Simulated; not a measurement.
V (bcc (W type)), relaxed and computed with several functionals (plane waves, PAW). Much of their spread follows the volume that each gives.

```
functional  V (Å³/atom)  B₀ by P(V) fit (GPa)
----------  -----------  --------------------
r²SCAN+D4         13.20                   194
PBE               13.45                     ?
LDA               12.52                   210
PBE+D3(BJ)        12.84                   198
```

Question: Fit a straight line to ln B₀ against ln V and predict the withheld value.

Answer: Least squares on the 3 shown rows: ln B₀ = -1.49 × ln V + (9.106), with a scatter of 1.0 %. For PBE this gives 187. The run itself gave 182, a miss of 2.7 % of that. That is more than the scatter of the fitted rows, but a line through only three points, extended beyond their largest volume, can easily miss by this much.

Began spin-polarised and lost the moments: V, bcc (W type) with r²SCAN+D4; V, bcc (W type) with PBE; V, bcc (W type) with LDA; V, bcc (W type) with PBE+D3(BJ). All cells were relaxed under the symmetry of their starts (and spin orders); stability against distortions was not tested throughout.

Potentials: the earlier of the program's two PAW sets. The files were generated under PBE; for other functionals the program regenerates the frozen cores, and for LDA and PBEsol the local potential too.

The program is a plane-wave DFT code.
